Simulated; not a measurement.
One stationary structure of Ru. Method: r2SCAN (plane waves to 500 eV, PAW, scalar-relativistic).

```cif
data_Ru2
_chemical_formula_sum 'Ru2'
_space_group_name_H-M_alt 'P 1'
_space_group_IT_number 1
_cell_length_a 2.70457
_cell_length_b 2.70457
_cell_length_c 4.26015
_cell_angle_alpha 90.000
_cell_angle_beta 90.000
_cell_angle_gamma 120.000
loop_
_space_group_symop_operation_xyz
  'x, y, z'
loop_
_atom_site_label
_atom_site_type_symbol
_atom_site_fract_x
_atom_site_fract_y
_atom_site_fract_z
_atom_site_occupancy
Ru1 Ru 0.33333 0.66667 0.75000 1
Ru2 Ru 0.66667 0.33333 0.25000 1
```

Task: Find the space group and the Wyckoff positions (tolerance 0.01 Å).

Result: Space group P6₃/mmc (No. 194); a = 2.7046 Å, b = 2.7046 Å, c = 4.2601 Å, α = 90.00°, β = 90.00°, γ = 120.00°

```
atom  site  symmetry       x       y       z
----  ----  --------  ------  ------  ------
Ru      2d      -6m2  0.6667  0.3333  0.2500
```

This is the hcp (Mg type).

Task: Give the shortest distances between elements (the closest pairs, up to four, under 3.6 Å).

Result: Ru–Ru 2.64 Å.

```yaml
volume_per_atom: 13.49 Å³
band_gap: no gap (metallic)
Density of states at the Fermi level: about 0.77 states/eV/atom (0.05 eV Fermi–Dirac broadening, 20×20×11 k-mesh)
```

No spin polarisation in the result.

The run could not lose the symmetry of its start; a randomly shaken copy of 2 atoms returns to this structure.

All atoms sit on sites fixed by symmetry, so only the cell could relax.
